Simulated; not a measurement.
Values for one crystal, relaxed and computed with DFT-PBEsol with PAW potentials; other levels are named.

| Property | Result |
|---|---|
| Volume per atom | 15.50 Å³ |
| Electronic character | metallic (no gap) |
| Formation energy from the elements (no fitted shifts) | -0.52 eV/atom |
| Highest zone-centre frequency | 316 cm⁻¹ |
| Bulk modulus (Birch–Murnaghan fit) | 123 GPa |
| Density of states at the Fermi level | 0.35 states/eV per atom (mean over ±0.08 eV) |
| Zone-centre stability | no imaginary mode at Γ |

Problem. Which compound is it?
A. CdSe, rock salt
B. TiGe2, Fddd (Ti on 8b, Ge on 16f)
C. FeSi2, P4/mmm (Fe on 1a, Si on 2h)
D. Y5Si3, P6_3/mcm (Y on 6g, Y on 4d, Si on 6g)

Solution. B, TiGe2, Fddd (Ti on 8b, Ge on 16f)

The workflow started from a Materials Project entry (that database holds measured and hypothetical structures alike); the Crystallography Open Database files this formula in space group No. 70, but the cells were not matched. Its standing as an ambient phase is unchecked. Symmetry was held in the PBEsol relaxation. The run is not spin-polarised. As this level gives no gap, phonon frequencies hold no LO–TO term and depend on the k-mesh and smearing (Fermi–Dirac, 0.1 eV here). The references are the lowest solids computed at this level, not always the standard phases. Spin–orbit coupling is left out wherever it is not named.

Potentials: the later of the program's two PAW sets.
